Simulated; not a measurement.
A structure of CdS relaxed with PBEsol (plane waves to 420 eV, PAW, scalar-relativistic); single points at other levels follow on the same geometry (PAW; HSE06 at 420 eV on a 8×8×8 k-mesh; no spin-orbit coupling). Space group Fm-3m (No. 225).

CdS is modelled in the cubic space group Fm-3m (No. 225), the rock salt structure, Pearson symbol cF8. Cell: a = 5.3977 Å, b = 5.3977 Å, c = 5.3977 Å, α = 90.00°, β = 90.00°, γ = 90.00°. Cd on 4b sees 6 S at 2.699 Å (octahedral). S on 4a has 6 Cd at 2.699 Å (octahedral). (Neighbours: up to the widest gap in distance over summed covalent radii, below 1.35, at either atom; cation-cation and far metal-metal contacts left out.)
(The calculation used a cell of 2 atoms; values per cell refer to that cell.)

```tsv
level	gap (eV)	kind	conduction minimum
PBEsol	0.13	indirect	X
HSE06	1.24	–	X
```

HSE06 gaps come from a coarse mesh plus a few chosen points, so they may be too large. No spin polarisation in the result.

The run could not lose the symmetry of its start.

The relaxed structure has the type that CdS is known to take under pressure; here it was relaxed at zero pressure, from a generated start.
